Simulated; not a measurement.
## CmHg3, relaxed from a TiAl3-type start to space group Fm-3m (read at 0.02 Å)

Computed with an electronic-structure code (plane waves, PAW, 420 eV cutoff): PBE, scalar-relativistic, collinear spin, 10×10×10 k-mesh, Gaussian smearing of 0.05 eV; PAW files: the program's generated set soft_2.

```yaml
crystal:
  lattice:
    - [-2.59491, 2.59491, 3.67338]
    - [2.59491, -2.59491, 3.67338]
    - [2.59491, 2.59491, -3.67338]
  atoms:
    - { symbol: Cm, position: [0.00000, 0.00000, 0.00000] }
    - { symbol: Hg, position: [0.50000, 0.50000, 0.00000] }
    - { symbol: Hg, position: [0.75000, 0.25000, 0.50000] }
    - { symbol: Hg, position: [0.25000, 0.75000, 0.50000] }
```

The cell came from substitution into a structure type; no database entry of this phase was matched, which doesn't show that none exists.

Magnetic state: ferromagnetic, site spin moments Cm 6.70 μB.

Q: Which orbitals carry the states at the Fermi level, and how many states are there?

A: Within 0.1 eV of it: Cm 5f 39 %, Cm 6d 37 %, Cm 7s 11 % (shares among the projected shells, which hold 79 % of the states there; no valence p shell of Cm is among them). The density of states at the Fermi level is about 2.8 states/eV per cell, averaged over 0.3 eV.

Density of states (tetrahedra, averaged over 0.5 eV; states/eV per cell of 4 atoms; energy in eV from the Fermi level; projections on Löwdin-orthogonalised atomic orbitals, summed over sites):

```
    E  total  Cm 5f up  Cm 5f down  Hg 5d up  Hg 5d down  Hg 6s  Cm 7s  Cm 6d up  Cm 6d down
-6.60   17.9       0.0         0.0       8.6         8.6    0.3    0.1       0.1         0.1
-6.10    1.0       0.0         0.0       0.2         0.2    0.4    0.1       0.0         0.0
-5.60    0.8       0.0         0.0       0.1         0.1    0.4    0.1       0.0         0.0
-5.10    1.2       0.0         0.0       0.2         0.1    0.7    0.1       0.1         0.1
-4.60    1.4       0.0         0.0       0.1         0.1    0.8    0.0       0.1         0.1
-4.10    1.7       0.1         0.0       0.1         0.1    0.9    0.0       0.2         0.2
-3.60    2.9       1.4         0.0       0.1         0.1    0.8    0.0       0.2         0.2
-3.10   13.1      12.0         0.0       0.1         0.1    0.5    0.0       0.1         0.2
-2.60    1.0       0.2         0.0       0.0         0.0    0.4    0.0       0.2         0.1
-2.10    0.9       0.1         0.0       0.0         0.0    0.3    0.1       0.1         0.1
-1.60    1.0       0.0         0.0       0.0         0.0    0.3    0.2       0.2         0.1
-1.10    1.5       0.0         0.1       0.0         0.0    0.2    0.3       0.4         0.1
-0.60    2.4       0.0         0.2       0.0         0.0    0.1    0.1       0.7         0.5
-0.10    2.5       0.0         0.6       0.0         0.0    0.2    0.2       0.4         0.5
 0.40   11.8       0.0        10.2       0.0         0.1    0.1    0.2       0.3         0.3
 0.90    3.8       0.0         2.2       0.0         0.0    0.2    0.3       0.4         0.3
 1.40    2.2       0.0         0.2       0.1         0.0    0.3    0.3       0.8         0.2
 1.90    3.5       0.0         0.1       0.1         0.0    0.3    0.3       1.6         0.6
 2.40    2.9       0.0         0.1       0.0         0.0    0.3    0.2       1.1         0.6
 2.90    3.8       0.0         0.0       0.0         0.1    0.4    0.1       0.6         1.5
 3.40    3.3       0.0         0.0       0.0         0.0    0.3    0.1       0.5         0.9
 3.90    2.3       0.0         0.0       0.0         0.0    0.2    0.1       0.2         0.5
```

Without a U the 5f levels of Cm lie too near the Fermi level, so their share of the states there, and what hangs on it, is overstated. Spin–orbit coupling, which matters for such heavy elements, is left out. The run wasn't fully tested for a lower electronic state. Site moments are of spin, integrated over atomic spheres. The moments were started parallel, and the real magnetic order may be another.

Cost: the run behind this (4 atoms in its input, 2 SCF iterations) needed 3.1 min (wall time) on 2 threads (processor not recorded). The program was a development build.
